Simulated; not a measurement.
**YB6: reading a single point**

```yaml
crystal:
  lattice:
    - [4.00373, 0.04615, 0.02518]
    - [0.04615, 4.04574, 0.01929]
    - [0.02518, 0.01929, 4.00888]
  atoms:
    - { symbol: Y, position: [0.00628, 0.00140, 0.99901] }
    - { symbol: B, position: [0.20489, 0.49616, 0.50199] }
    - { symbol: B, position: [0.49158, 0.21328, 0.49739] }
    - { symbol: B, position: [0.78996, 0.49910, 0.51179] }
    - { symbol: B, position: [0.50586, 0.79703, 0.49656] }
    - { symbol: B, position: [0.50149, 0.50275, 0.20324] }
    - { symbol: B, position: [0.49701, 0.49230, 0.78865] }
```

The numbers come from plane-wave PAW DFT: r2SCAN, no spin polarisation, 500 eV, 5×5×5 Γ-centred k points, fermi-dirac occupations (width 0.1054 eV). Nothing was relaxed.

Metal or insulator?

It is a metal, with about 0.79 states/eV a cell as the mean within 0.25 eV of the Fermi level, mostly Y d (53 %) and B p (43 %).

Which atom feels the largest force, and which way?

The largest is on B3: 4.16 eV/Å, components (1.13, -4.00, -0.16). It makes 151° with the line to a nearest neighbour, B2 at 1.60 Å, pointing away from it.

Is the cell too large or too small?

The pressure is 14.5 GPa (compression positive), so with the atoms held at these fractions the cell would first expand; the forces are large, so a full relaxation may end otherwise. The principal stresses 7.9, 14.5, 21.1 GPa differ, so its shape would change too.

Origin: a known structure type with other elements, at an estimated volume, so it need not be a known compound. Caveats: the k mesh is coarse if the cell is a metal; atoms or cell far from equilibrium.

The run behind this (7 atoms in its input) took 7.8 s of wall time on one thread (processor not recorded). The program was a development build.
